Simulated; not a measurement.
# A run on Sb2S3 with phosphorus replacing S

```yaml
crystal:
  lattice:
    - [11.311, 0.0, 0.0]
    - [0.0, 7.6778, 0.0]
    - [0.0, 0.0, 11.223]
  atoms:
    - { symbol: Sb, position: [0.47061, 0.125, 0.32595] }
    - { symbol: Sb, position: [0.47061, 0.625, 0.32595] }
    - { symbol: Sb, position: [0.02939, 0.375, 0.82595] }
    - { symbol: Sb, position: [0.02939, 0.875, 0.82595] }
    - { symbol: Sb, position: [0.97061, 0.125, 0.17405] }
    - { symbol: Sb, position: [0.97061, 0.625, 0.17405] }
    - { symbol: Sb, position: [0.52939, 0.375, 0.67405] }
    - { symbol: Sb, position: [0.52939, 0.875, 0.67405] }
    - { symbol: Sb, position: [0.35059, 0.375, 0.03602] }
    - { symbol: Sb, position: [0.35059, 0.875, 0.03602] }
    - { symbol: Sb, position: [0.14941, 0.125, 0.53602] }
    - { symbol: Sb, position: [0.14941, 0.625, 0.53602] }
    - { symbol: Sb, position: [0.85059, 0.375, 0.46398] }
    - { symbol: Sb, position: [0.85059, 0.875, 0.46398] }
    - { symbol: Sb, position: [0.64941, 0.125, 0.96398] }
    - { symbol: Sb, position: [0.64941, 0.625, 0.96398] }
    - { symbol: S, position: [0.29214, 0.125, 0.19181] }
    - { symbol: S, position: [0.29214, 0.625, 0.19181] }
    - { symbol: S, position: [0.20786, 0.375, 0.69181] }
    - { symbol: S, position: [0.20786, 0.875, 0.69181] }
    - { symbol: S, position: [0.79214, 0.125, 0.30819] }
    - { symbol: S, position: [0.79214, 0.625, 0.30819] }
    - { symbol: S, position: [0.70786, 0.375, 0.80819] }
    - { symbol: S, position: [0.70786, 0.875, 0.80819] }
    - { symbol: P, position: [0.5498, 0.375, 0.123] }
    - { symbol: S, position: [0.5498, 0.875, 0.123] }
    - { symbol: S, position: [0.9502, 0.125, 0.623] }
    - { symbol: S, position: [0.9502, 0.625, 0.623] }
    - { symbol: S, position: [0.0498, 0.375, 0.377] }
    - { symbol: S, position: [0.0498, 0.875, 0.377] }
    - { symbol: S, position: [0.4502, 0.125, 0.877] }
    - { symbol: S, position: [0.4502, 0.625, 0.877] }
    - { symbol: S, position: [0.3751, 0.375, 0.4389] }
    - { symbol: S, position: [0.3751, 0.875, 0.4389] }
    - { symbol: S, position: [0.1249, 0.125, 0.9389] }
    - { symbol: S, position: [0.1249, 0.625, 0.9389] }
    - { symbol: S, position: [0.8751, 0.375, 0.0611] }
    - { symbol: S, position: [0.8751, 0.875, 0.0611] }
    - { symbol: S, position: [0.6249, 0.125, 0.5611] }
    - { symbol: S, position: [0.6249, 0.625, 0.5611] }
total_charge: -1
kpoints:
  mp_grid: { grid: [2, 3, 2] }
scf:
  occupations: { method: fermi_dirac, width: 0.01 }
hamiltonian:
  xc: pbe
  pseudopotentials: { kind: nc }
output:
  forces: true
  stress: true
  populations: true
  efg:
    quadrupole_moments_barn: { Sb: -0.543, S: -0.0694 }
    contact_densities: true
```

```sh
dft run input.yaml --threads 4 --pin off --max-ram 8192MiB --backend cpu --events-out ev --progress --plain --runs-dir out
```

(1) Does this calculation finish, and if not, why?

## Answers

(1) The program refused the input. The program says:

```
Error: output.efg without hamiltonian.pseudopotentials.kind: paw|paw_fr|all_electron or hamiltonian.pseudopotentials.kind: all_electron — the all-electron EFG reconstruction needs the PAW one-centre densities; drop the efg request, or set kind: paw (paw_fr under spin-orbit coupling) (under a functional that reads the kinetic-energy density, kind: paw is refused in some combinations and carries risks of its own in the rest: see hamiltonian.xc for the refusals and hamiltonian.pseudopotentials.kind for the risks, both in the input reference; kind: paw is refused beside gw.static_remainder)
```

Against a sound input the change was `hamiltonian.pseudopotentials`: {kind: paw} → {kind: nc}.

With the sound settings the run converges and gives V_zz (10²¹ V/m²) Sb1 -13.54 (η 0.67), Sb3 -15.99 (η 0.38), Sb4 -16.03 (η 0.43), Sb5 -15.91 (η 0.41), Sb7 -16.18 (η 0.33), Sb8 -16.66 (η 0.32), among others; a site carries the number of its first atom in the input. The defect repeats with the cell of 40 atoms, so it feels its images: sites between two images don't show the values beside a lone defect, and zeros or small values of η there can come from the images' arrangement. S and Sb carry a gradient in the pure host already, so the values there aren't the defect's effect alone. A uniform background compensates the cell's charge. Without spin–orbit coupling (the program notes it for Sb) the gradients can shift by some per cent, and by up to a factor of two, as the program warns. With these PAW files V_zz is typically within 2 to 3 % of all-electron values, but misses above 10 % occur on Sb. The neighbours have not yet relaxed around the defect (largest force 1.0 eV/Å), so a real crystal will differ.
